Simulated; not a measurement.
Relaxed CrCuO₂ (delafossite type, space group R-3m):

```xyz
4
Lattice="1.4821 0.8557 5.6402 -1.4821 0.8557 5.6402 0.0000 -1.7114 5.6402" Properties=species:S:1:pos:R:3 pbc="T T T"
Cu     0.0000     0.0000     0.0000
Cr     0.0000     0.0000     8.4603
O      0.0000     0.0000     1.8295
O      0.0000     0.0000    15.0912
```

The numbers are results of PBEsol (plane waves to 420 eV, PAW, scalar-relativistic), not measurements. k mesh 10×10×10 (Γ-centred), Fermi-Dirac smearing 0.05 eV. As the smearing reaches across the gap at some points, energies and forces of such displacements shift with the k mesh and the smearing. CrCuO2 is run spin-polarised and with no Hubbard U. CrCuO2 was relaxed with its symmetry unable to fall. Relaxed CrCuO2 ends ferromagnetic. The PAW data are the program's earlier set. The magnetic order is the one the run started from; other orders were not tried.

One atom of the cell was then moved (with its periodic images), all else fixed, and the forces (eV/Å) came out as:

```
atom      Fx      Fy      Fz
----  ------  ------  ------
Cu1   -0.639  -0.503   0.392
Cr2   -7.758  -3.535   6.950
O3     8.825   4.508  -7.433
O4    -0.429  -0.471   0.091
```

Question: Which atom was moved, and by which vector (Å)?

Answer: O3, by (-0.39, -0.39, 0.00), 0.55 Å in all.

(For displaced atoms, the force is minus the slope of the energy, and its curvature is a force constant, which sets phonon frequencies.)
